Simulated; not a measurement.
input.yaml:

```yaml
crystal:
  lattice:
    - [5.372030916, 0.0, 0.0]
    - [0.0, 5.372030916, 0.0]
    - [0.0, 0.0, 6.6881910794]
  atoms:
    - { symbol: Ac, position: [0.0, 0.5, 0.0] }
    - { symbol: Ac, position: [0.5, 0.0, 0.5] }
    - { symbol: Se, position: [0.0, 0.0, 0.25] }
    - { symbol: Se, position: [0.0, 0.0, 0.75] }
basis:
  ecutwfc: 600
  ecutrho_ratio: 5
kpoints:
  mp_grid: { grid: [4, 4, 4] }
hamiltonian:
  xc: pbesol
scf:
  occupations: { method: gaussian, width: 0.05 }
output:
  forces: true
  stress: true
  eigenvalues: true
```

Launched as:
```sh
dft run input.yaml --threads 4 --pin off --max-ram 4096MiB --backend cpu --events-out ev --progress --plain --runs-dir out
```

This is a trial structure made by placing the elements on a prototype's sites, so it needn't be the stable form.

The output:

```
Pseudopotentials: kind: paw
Pseudopotential: Ac, paw, valence charge 21, recommended cutoff 590 eV (normal), Ac.paw
Pseudopotential: Se, paw, valence charge 16, recommended cutoff 420 eV (normal), Se.paw
Crystal: 4 atoms, lattice volume = 193.013 Å³
Basis set: ecut = 600 eV, 6447 PW (Γ), exchange–correlation on 96×96×120 points (8 copies of the dense FFT grid, shifted against one another)
Bands: 45, of which v1, the nominal top of the filled ones, is band 37 counted from 1 (36 counted from 0)
Symmetry: 16 space group operations
Space group: P42/mmc (ITA 131), of the structure as read, at distance tolerance 5.8e-5 Å
k-points: 18 of 64
Initial density: superposition of atomic densities (chi_scale 0.1, normalization cell, long waves kept (reshape's long-wave potential 0.00 eV rms))
Initial wavefunctions: pseudopotential atomic-orbital guess
Functional: x = pbesol(κ = 0.804, μ = 0.12346), c = pbesol(β = 0.046)
```

```
SCF iter   1: F=—  HF=-42574.319496 eV  |F-HF|=—  |Δ(HF+E_count)|=         —  Δρ=6.05e-2  dr2=1.72e1
SCF iter   2: F=—  HF=-42576.134029 eV  |F-HF|=—  |Δ(HF+E_count)|=    1.81e0  Δρ=7.29e-2  dr2=1.94e1
SCF iter   3: F=—  HF=-42569.661437 eV  |F-HF|=—  |Δ(HF+E_count)|=    6.47e0  Δρ=1.95e-2  dr2=1.45e0
SCF iter   4: F=—  HF=-42569.434043 eV  |F-HF|=—  |Δ(HF+E_count)|=   2.27e-1  Δρ=4.64e-3  dr2=1.00e-1
SCF iter   5: F=—  HF=-42569.412570 eV  |F-HF|=—  |Δ(HF+E_count)|=   2.15e-2  Δρ=2.28e-3  dr2=2.75e-2
SCF iter   6: F=—  HF=-42569.407784 eV  |F-HF|=—  |Δ(HF+E_count)|=   4.79e-3  Δρ=6.04e-4  dr2=1.51e-3
SCF iter   7: F=—  HF=-42569.407916 eV  |F-HF|=—  |Δ(HF+E_count)|=   1.32e-4  Δρ=3.94e-4  dr2=7.41e-4
SCF iter   8: F=—  HF=-42569.407807 eV  |F-HF|=—  |Δ(HF+E_count)|=   1.09e-4  Δρ=1.66e-4  dr2=1.27e-4
SCF iter   9: F=—  HF=-42569.407790 eV  |F-HF|=—  |Δ(HF+E_count)|=   1.68e-5  Δρ=3.70e-5  dr2=6.07e-6
SCF iter  10: F=—  HF=-42569.407787 eV  |F-HF|=—  |Δ(HF+E_count)|=   2.85e-6  Δρ=5.14e-6  dr2=9.48e-8
SCF iter  11: F=-42569.407787 eV  HF=-42569.407787 eV  |F-HF|=1.72e-8  |Δ(HF+E_count)|=   3.94e-9  Δρ=1.93e-6  dr2=2.31e-8
```

```
SCF 1 converged in 11 iterations: F = -42569.407787 eV  dr2 = 2.31e-8
SCF converged after 11 iterations
Free energy (F): -42569.407787 eV
E sigma→0 (E₀):  -42569.404999 eV
Entropy (-TS):   -0.005577 eV (-1.394 meV/atom)
Fermi energy:    7.349396 eV
--- Forces (eV/Å), atoms counted from 1 ---
  atom   1  Ac     0.00000000     0.00000000     0.00000000
  atom   2  Ac     0.00000000     0.00000000     0.00000000
  atom   3  Se     0.00000000     0.00000000     0.00000000
  atom   4  Se     0.00000000     0.00000000     0.00000000
--- Stress (GPa, compression-positive) ---
       -6.265985       0.000000       0.000000
        0.000000      -6.265985       0.000000
        0.000000       0.000000       2.012965
  P = ⅓ Tr σ = -3.5063 GPa (-35.063 kbar)
```

In short (PBEsol): pressure -3.5 GPa, gap on the mesh zero (metallic).

It ran for 15 s on 4 threads of Arm Neoverse N1 (shared host), peak memory 1.1 GiB.

Total energies depend on the potentials used, so only differences within one code and one set of settings carry meaning.

For elements this heavy, spin–orbit coupling would shift levels and gaps; it isn't included here. The k-mesh is coarse, so small energy differences aren't converged.
